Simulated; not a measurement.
# In2TeS: competing structures

Level of theory: DFT PBE, scalar-relativistic, plane waves, PAW. All cells share a 420 eV cutoff and Γ-centred k meshes spaced at most about 0.3 Å⁻¹ (about 0.25 or finer for metals, 2π included). No spin polarisation.

Energies over the elements count from the elements' standard structures at the same level, with no fitted energy shifts.

All energies are static (0 K, no zero-point motion). Only the structures computed here compete, so a lower one can exist. No dispersion correction is applied, so the spacing and binding between layers, chains or molecules are poorly described (P-6m2), and this can change margins and order among such cells. These runs have no spin–orbit coupling, which can matter for Te. The reference forms of S and Te are held partly by dispersion forces, which this level lacks.

Invented guesses were relaxed alike, and ends that match in structure were merged. ΔE counts from the first row. Coordination counts S or Te atoms around In (for each partner element, those within 1.25 times its shortest distance or 1.15 times the sum of covalent radii, where it is the nearest in units of that sum or under 1.3; a plus sign parts groups by distance over the sum of covalent radii; the shortest distance is added where it exceeds 1.18 times the sum of covalent radii; a slash parts the counts of unlike sites). The ends were matched against large subsets of the Crystallography Open Database and the Materials Project, so a missing match doesn't prove that a structure is unreported.

| # | reached from | type and space group | atoms | Å³/atom | coordination | ΔE (meV/atom) | gap on mesh (eV) | in databases |
| --- | --- | --- | --- | --- | --- | --- | --- | --- |
| 1 | a relaxed cell, shaken at random and relaxed again | Pmma (No. 51) | 8 | 28.4 | In 5/6 | 0 | 0.00 | no match |
| 2 | AgSbTe2 type (P4/mmm) | P4/mmm (No. 123) | 4 | 27.3 | In 2+4/6 | 23 | 0.00 | - |
| 3 | Dy2InAg type (P4/mmm) | P4/mmm (No. 123) | 4 | 25.5 | In 8 from 3.0 Å | 214 | 0.00 | no match |
| 4 | random cell | P6/mmm (No. 191) | 4 | 26.4 | In 2 | 454 | 0.00 | no match |
| 5 | random cell | P-6m2 (No. 187) | 4 | 58.4 | In 1 | 719 | 0.00 | no match |

The lowest: Space group Pmma (No. 51), orthorhombic, a = 8.393 Å, b = 4.232 Å, c = 6.406 Å. In on a site of symmetry mm2 has 1 S at 2.58 Å and 4 Te at 3.02 Å; In on a site of symmetry 2/m has 4 S at 2.98 Å and 2 Te at 3.20 Å; Te is surrounded by 6 In at 3.02–3.20 Å; S is surrounded by 1 In at 2.58 Å and 4 In at 2.98 Å. Its energy over the elements is −0.31 eV/atom. A negative formation energy is needed for stability but isn't enough: competing phases decide. An observed structure of this formula, if there is one, may be missing.

```xyz
8
Lattice="8.3932 0.0000 0.0000 0.0000 4.2325 0.0000 0.0000 0.0000 6.4059" Properties=species:S:1:pos:R:3 pbc="T T T"
In    2.0983    2.1162    0.5113
In    6.2949    2.1162    5.8946
In    0.0000    0.0000    3.2030
In    4.1966    0.0000    3.2030
Te    4.1966    0.0000    0.0000
Te    0.0000    0.0000    0.0000
S     2.0983    2.1162    3.0945
S     6.2949    2.1162    3.3114
```

The second: Space group P4/mmm (No. 123), tetragonal, a = 4.274 Å, c = 5.983 Å. In on its first site has 2 Te at 2.99 Å and 4 S at 3.02 Å; In on its second site is surrounded by 2 S at 2.99 Å and 4 Te at 3.02 Å; around Te lie 6 In at 2.99–3.02 Å; S has 6 In at 2.99–3.02 Å. Counting S or Te atoms around In, the first has In 5/6 and the second has In 2+4/6. Shaken at random and relaxed again, row 2 falls into row 1, 23 meV/atom lower, so it is a saddle point or a shallow minimum. Cells without such a test can be saddle points.

```cif
data_structure
_symmetry_space_group_name_H-M 'P4/mmm'
_symmetry_Int_Tables_number 123
_cell_length_a 4.2745
_cell_length_b 4.2745
_cell_length_c 5.9830
_cell_angle_alpha 90.000
_cell_angle_beta 90.000
_cell_angle_gamma 90.000
_cell_volume 109.32
loop_
_atom_site_label
_atom_site_type_symbol
_atom_site_symmetry_multiplicity
_atom_site_Wyckoff_symbol
_atom_site_fract_x
_atom_site_fract_y
_atom_site_fract_z
_atom_site_occupancy
In1 In 1 a 0.00000 0.00000 0.00000 1
In2 In 1 d 0.50000 0.50000 0.50000 1
Te1 Te 1 b 0.00000 0.00000 0.50000 1
S1 S 1 c 0.50000 0.50000 0.00000 1
```

Some candidate types were left out of the draw beforehand, so a known form may be missing.
